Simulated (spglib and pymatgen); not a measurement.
```
LiTl
1.0
    3.43978     0.00000     0.00000
    0.00000     3.43978     0.00000
    0.00000     0.00000     3.43978
Li Tl
1 1
Direct
  0.00000   0.00000   0.00000
  0.50000   0.50000   0.50000
```

Question: Give the reciprocal lattice vectors (with 2π) and the volume of the Brillouin zone.

Answer: rows in 1/Å:
```
1.8266  0.0000  0.0000
0.0000  1.8266  0.0000
0.0000  0.0000  1.8266
```

Zone volume 6.095 Å⁻³.

Question: How many irreducible k-points remain of a Γ-centred 13×13×13 mesh, with time reversal?

Answer: 84 of 2197.

Question: Give a standard band path and its points in this reciprocal basis.

Answer: This is not unique; one that fits is the path of Hinuma et al. (seekpath, lattice type cP2): Γ–X, X–M, M–Γ, Γ–R, R–X, R–M.

```
point      k1      k2      k3
-----  ------  ------  ------
Γ      0.0000  0.0000  0.0000
X      0.0000  0.5000  0.0000
M      0.5000  0.5000  0.0000
R      0.5000  0.5000  0.5000
```

Coordinates from mp-934 of the Materials Project (computed, not measured). (spglib and pymatgen; tolerance 0.01 Å.)
